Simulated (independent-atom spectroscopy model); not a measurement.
## X-ray reflectivity of Pd / SiO₂

Simulated: specular X-ray reflectivity by Parratt recursion with Névot-Croce roughness and Henke factors; no beam divergence or background; θ is the grazing angle of incidence, not 2θ. Photon energy 17479.3 eV; layers from the top.

```csv
layer,density (g/cm³),thickness (nm),roughness of its top (nm)
Pd,11.84,6.68,0.48
SiO₂,2.2,substrate,0.31
```

| θ (°) | log₁₀ R |
| --- | --- |
| 0.1 | -0.02 |
| 0.15 | -0.10 |
| 0.2 | -0.26 |
| 0.25 | -0.61 |
| 0.3 | -1.26 |
| 0.35 | -2.58 |
| 0.4 | -2.65 |
| 0.45 | -2.21 |
| 0.5 | -2.28 |
| 0.55 | -2.62 |
| 0.6 | -3.35 |
| 0.65 | -5.30 |
| 0.7 | -3.56 |
| 0.75 | -3.32 |
| 0.8 | -3.41 |
| 0.85 | -3.76 |
| 0.9 | -4.53 |
| 0.95 | -5.26 |
| 1 | -4.43 |
| 1.05 | -4.25 |
| 1.1 | -4.35 |
| 1.15 | -4.68 |
| 1.2 | -5.29 |
| 1.25 | -5.61 |
| 1.3 | -5.23 |
| 1.35 | -5.10 |
| 1.4 | -5.20 |
| 1.45 | -5.49 |
| 1.5 | -5.90 |
| 1.55 | -6.09 |
| 1.6 | -5.97 |
| 1.65 | -5.92 |
| 1.7 | -6.02 |
| 1.75 | -6.25 |
| 1.8 | -6.52 |
| 1.85 | -6.67 |
| 1.9 | -6.69 |
| 1.95 | -6.72 |
| 2 | -6.83 |
| 2.05 | -7.00 |
| 2.1 | -7.20 |
| 2.15 | -7.34 |
| 2.2 | -7.42 |
| 2.25 | -7.51 |
| 2.3 | -7.63 |
| 2.35 | -7.78 |
| 2.4 | -7.94 |
| 2.45 | -8.08 |
| 2.5 | -8.20 |
| 2.55 | -8.32 |

The reflectivity stays below one half from 0.25° on. Away from its ends the grid shows 5 minima deeper than 0.02 in log₁₀ R, and log₁₀ R is -8.3 at 2.55°.
